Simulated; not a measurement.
A starting guess for Te:

```yaml
crystal:
  lattice:
    - [4.45600, 0.00000, 0.00000]
    - [-2.22800, 3.85901, 0.00000]
    - [0.00000, 0.00000, 5.92100]
  atoms:
    - { symbol: Te, position: [0.26360, 0.00000, 0.33333] }
    - { symbol: Te, position: [0.00000, 0.26360, 0.66667] }
    - { symbol: Te, position: [0.73640, 0.73640, 0.00000] }
```

Question: What pressure and largest force component does the unnamed program at the r²SCAN+D4 level (PAW) find here?

Answer: 0.9 GPa and 0.06 eV/Å.

Question: Cell and atoms are relaxed under the start's symmetry. What changes?

Answer: The volume grows by 2.8 % and the energy changes by -2 meV/atom; space group P3_121. Structure at the end of this first relaxation, on a coarse k-mesh:
```yaml
crystal:
  lattice:
    - [4.51610, 0.00000, 0.00000]
    - [-2.25805, 3.91106, 0.00000]
    - [0.00000, 0.00000, 5.92318]
  atoms:
    - { symbol: Te, position: [0.26093, 0.00000, 0.33333] }
    - { symbol: Te, position: [0.00000, 0.26093, 0.66667] }
    - { symbol: Te, position: [0.73907, 0.73907, 0.00000] }
```

The r²SCAN+D4 relaxation kept the symmetry of its start. Scalar-relativistic: spin–orbit coupling is off unless named, which matters more the heavier the elements.

Potentials: the earlier of the program's two PAW sets. The files were generated under PBE; for other functionals the program regenerates the frozen cores, and for LDA and PBEsol the local potential too.
